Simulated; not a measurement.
Input:

AlN:
```cif
data_AlN
_chemical_formula_sum 'Al1 N1'
_space_group_name_H-M_alt 'P 1'
_space_group_IT_number 1
_cell_length_a 2.87777
_cell_length_b 2.87777
_cell_length_c 2.87777
_cell_angle_alpha 60.000
_cell_angle_beta 60.000
_cell_angle_gamma 60.000
loop_
_space_group_symop_operation_xyz
  'x, y, z'
loop_
_atom_site_label
_atom_site_type_symbol
_atom_site_fract_x
_atom_site_fract_y
_atom_site_fract_z
_atom_site_occupancy
Al1 Al 0.00000 0.00000 0.00000 1
N1 N 0.50000 0.50000 0.50000 1
```

This is the PBE-relaxed structure.

All from DFT-PBE with PAW potentials, unless another level is named. Give the smallest direct gap on the standard path.

5.39 eV.

Next, the hole effective mass, band 3 of 3 at the edge?

0.32 along [100], 0.25 along [110], 0.23 along [111] (mₑ).

And the formation energy from the elements (no fitted shifts)?

-1.19 eV/atom.

Give the hole effective mass, band 2 of 3 at the edge.

0.93 along [100], 0.93 along [110], 2.2 along [111] (mₑ).

What about the weight of the conduction-edge state by species (Voronoi cells)?

Al 70 %, N 30 %.

Space group Fm-3m (rock salt). This is a known high-pressure phase of the composition, computed here at zero pressure and temperature. The cell was relaxed with PBE under the symmetry of its start; its stability against distortions is not shown here. The references are the lowest solids computed at this level, not always the standard phases (solids in place of the gases).

Potentials: the earlier of the program's two PAW sets.
